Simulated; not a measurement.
**Formation energy of BaPtSb-type AcPtGe**

Level of theory: DFT, PBEsol, scalar-relativistic, no spin polarisation; plane waves to 600 eV with PAW datasets, 8×8×8 k-mesh, Gaussian smearing of 0.05 eV; PAW files: the program's generated set soft_2.

The start was a prototype's sites filled with these elements, not a measured cell.

Symmetry: P-6m2, No. 187, hexagonal system. The conventional cell has a = 4.369 Å, b = 4.369 Å, c = 4.347 Å, α = 90.00°, β = 90.00°, γ = 120.00°. Around Ac (site symmetry -6m2) lie 6 Ge at 3.33 Å and 6 Pt at 3.33 Å. Pt (site symmetry -6m2) has 3 Ge at 2.52 Å as nearest neighbours. Around Ge (site symmetry -6m2) lie 3 Pt at 2.52 Å. (Neighbours are counted to 15 % beyond the shortest distance.)

The elements were computed in their standard states with the same datasets, cutoff and functional (metals past bismuth relaxed, though not below 94.5 % of their measured volumes, the rest of the way estimated from pressure and bulk modulus). Absolute energies hang on the potentials; compare differences alone.

Energy of the relaxed cell (3 atoms, smearing extrapolated to zero): -32498.763 eV. Elements, in eV/atom: Ac -15858.377, Pt -12383.818, Ge -4253.498.

Problem. What is the formation energy?

Solution. [-32498.763 − (1 × -15858.377 + 1 × -12383.818 + 1 × -4253.498)] / 3 = -1.02 eV/atom, or -99 kJ per mole of atoms.

The value is for 0 K, without zero-point energy. A negative value shows stability against the elements alone, not against other compounds or structures.

With 53 valence electrons in the calculation's cell and no magnetic order, the bands, two electrons each, can't all be full or empty: band theory demands a metal. (Only strong correlation, outside this picture, could make a Mott insulator of it.)

These numbers lack spin–orbit coupling. Spin polarisation wasn't tried.

The PBEsol single point behind this (3 atoms in its input) took 56 s of wall time on 4 threads (processor not recorded). The program was a development build.
